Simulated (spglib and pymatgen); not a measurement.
Space group P-3m1 (No. 164); a = 5.1383 Å, b = 5.1383 Å, c = 5.1945 Å, α = 90.00°, β = 90.00°, γ = 120.00°

| atom | site | symmetry | x | y | z |
|---|---|---|---|---|---|
| K | 2d | 3m. | 0.6667 | 0.3333 | 0.2218 |
| Pt | 1b | -3m. | 0.0000 | 0.0000 | 0.5000 |
| C | 2c | 3m. | 0.0000 | 0.0000 | 0.1221 |

In a 2×2×2 supercell of the conventional cell, repeated periodically, the Pt atom at (0.0000, 0.0000, 0.5000) of the first cell is removed; no atom relaxes.

Give the symmetry of the changed crystal and its independent sites.

Trigonal, point group -3m (order 12, from 12), Pearson symbol hP39. Sites in one of the equivalent settings:

Space group P-3m1 (No. 164); a = b = 10.2767 Å, c = 10.3891 Å, α = β = 90.00°, γ = 120.00°

| atom | site | symmetry | x | y | z |
|---|---|---|---|---|---|
| K | 6i | .m. | 0.1667 | 0.3333 | 0.1391 |
| K | 6i | .m. | 0.3333 | 0.1667 | 0.3609 |
| K | 2d | 3m. | 0.6667 | 0.3333 | 0.1391 |
| K | 2d | 3m. | 0.3333 | 0.6667 | 0.3609 |
| Pt | 1b | -3m. | 0.0000 | 0.0000 | 0.5000 |
| Pt | 3e | .2/m. | 0.0000 | 0.5000 | 0.0000 |
| Pt | 3f | .2/m. | 0.5000 | 0.5000 | 0.5000 |
| C | 2c | 3m. | 0.0000 | 0.0000 | 0.1889 |
| C | 2c | 3m. | 0.0000 | 0.0000 | 0.3111 |
| C | 6i | .m. | 0.5000 | 0.5000 | 0.1889 |
| C | 6i | .m. | 0.5000 | 0.5000 | 0.3111 |

Coordinates from mp-976876 of the Materials Project (computed, not measured). Worked out with spglib and pymatgen to 0.01 Å.
